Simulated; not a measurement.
The end point of a relaxation of BaF₂. Computed with PBE (plane waves to 420 eV, PAW, scalar-relativistic).

```xyz
12
Lattice="6.7914 0.0000 0.0000 0.0000 4.1093 0.0000 0.0000 0.0000 7.9863" Properties=species:S:1:pos:R:3 pbc="T T T"
F      2.4395     1.0273     3.4106
F      5.8352     1.0273     0.5825
F      0.9562     3.0820     7.4037
F      4.3519     3.0820     4.5757
F      3.2433     1.0273     6.6813
F      6.6390     1.0273     5.2981
F      0.1524     3.0820     2.6881
F      3.5481     3.0820     1.3050
Ba     1.6970     3.0820     4.8762
Ba     5.0927     3.0820     7.1032
Ba     1.6987     1.0273     0.8831
Ba     5.0944     1.0273     3.1101
```

### Question
Determine the symmetry and give the standard cell with its independent sites.

### Answer
Space group Pnma (No. 62); a = 6.7914 Å, b = 4.1093 Å, c = 7.9863 Å, α = β = γ = 90.00°

```tsv
atom	site	symmetry	x	y	z
F	4c	.m.	0.3592	0.2500	0.4271
F	4c	.m.	0.0224	0.7500	0.3366
Ba	4c	.m.	0.2501	0.2500	0.1106
```

This is the AFLOW prototype A2B_oP12_62_2c_c (C23, as in PbCl2).

### Question
Give the shortest distances between elements (the closest pairs, up to four, under 3.6 Å).

### Answer
Ba–F 2.63 Å; F–F 3.04 Å.

The volume per atom is 18.57 Å³ and the density is 5.22 g/cm³.

No spin polarisation in the result.

The run could not lose the symmetry of its start.

The first start was generated by placing the elements on the sites of a structure type. Materials Project lists a structure of BaF2 in the same space group, Pnma (No. 62); the sites were not compared with it, nor with measured phases. Known forms of BaF2 include space group No. 225.
